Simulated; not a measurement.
Crystals of one structure type (Cu3Au type) and one family of elements, relaxed and computed with PBEsol in a plane-wave PAW code.

```csv
crystal,K_Hill (GPa),G_Hill (GPa)
ZrRh3,238,124
HfRh3,245,126
ZrIr3,297,167
HfIr3,306,?
```

Task: Fit a straight line to ln G against ln K and predict the withheld value.

Result: Least squares on the 3 shown rows: ln G = 1.39 × ln K + (-2.798), with a scatter of 1 %. For HfIr3 this gives 174. The run itself gave 170. That is outside the scatter, but a line with two parameters through three points has little scatter left by construction, and HfIr3 lies beyond their range of K, so a miss of this size does not single it out.

Standing as an ambient phase not checked: ZrRh3, Cu3Au type; HfRh3, Cu3Au type; ZrIr3, Cu3Au type; HfIr3, Cu3Au type. All cells were relaxed under the symmetry of their starts (and spin orders); stability against distortions was not tested throughout. Rows with no word on spin ran without spin polarisation. Spin–orbit coupling is left out wherever it is not named.

Potentials: the later of the program's two PAW sets.
